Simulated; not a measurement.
InGa₃Sb₃As:
```xyz
8
Lattice="4.3062 0.0000 0.0000 0.0000 4.3208 0.0000 0.0000 0.0000 12.2342" Properties=species:S:1:pos:R:3 pbc="T T T"
In     0.0000     0.0000    12.0777
As     0.0000     2.1604    10.5500
Ga     2.1531     2.1604     9.2307
Sb     2.1531     0.0000     7.7073
Ga     0.0000     0.0000     6.1768
Sb     0.0000     2.1604     4.6504
Ga     2.1531     2.1604     3.1139
Sb     2.1531     0.0000     1.6014
```

Relaxed with PBEsol. Special points in fractions of this cell's reciprocal vectors: Γ (0.000, 0.000, 0.000); X (0.500, 0.000, 0.000); S (0.500, 0.500, 0.000); Y (0.000, 0.500, 0.000); Z (0.000, 0.000, 0.500); U (0.500, 0.000, 0.500); R (0.500, 0.500, 0.500); T (0.000, 0.500, 0.500).

Task: List the band energies nearest the Fermi level at these points for PBEsol (plane waves, PAW).

Result: In eV from the Fermi level; about four levels below and three above (degenerate sets whole), none deeper than 8.9 eV; points with the same levels are listed once.

| k | below | above |
|---|---|---|
| Γ | -1.40 -0.37 -0.14 -0.10 | 0.03 0.91 1.06 |
| X | -1.23 -1.21 -1.21 -1.16 | 0.25 0.41 1.95 |
| S | -2.69 -2.68 -2.55 -2.53 | 0.92 1.06 1.08 |
| Y | -1.20 -1.18 -0.57 -0.01 | 0.63 1.61 2.45 |
| Z | -0.92 -0.89 -0.61 -0.37 | 0.79 0.85 1.25 |
| U | -1.47 -1.23 -1.22 -1.18 | 1.31 1.36 1.40 |
| R | -2.96 -2.96 -2.91 -2.83 | 1.81 1.87 1.99 |
| T | -2.00 -1.19 -1.18 -0.57 | 0.71 1.35 1.48 |

Space group Pmm2. The start of the workflow was typed in or built on a structure type; neither database checked (COD, Materials Project) lists it. Its standing as an ambient phase is unchecked. Symmetry was held in the PBEsol relaxation; whether a distortion lowers the energy is not shown. The Fermi level of a semimetal is unsure by some 0.05 eV on such meshes. Spin–orbit coupling is left out wherever it is not named.

Potentials: the earlier of the program's two PAW sets. The files were generated under PBE; for other functionals the program regenerates the frozen cores, and for LDA and PBEsol the local potential too.
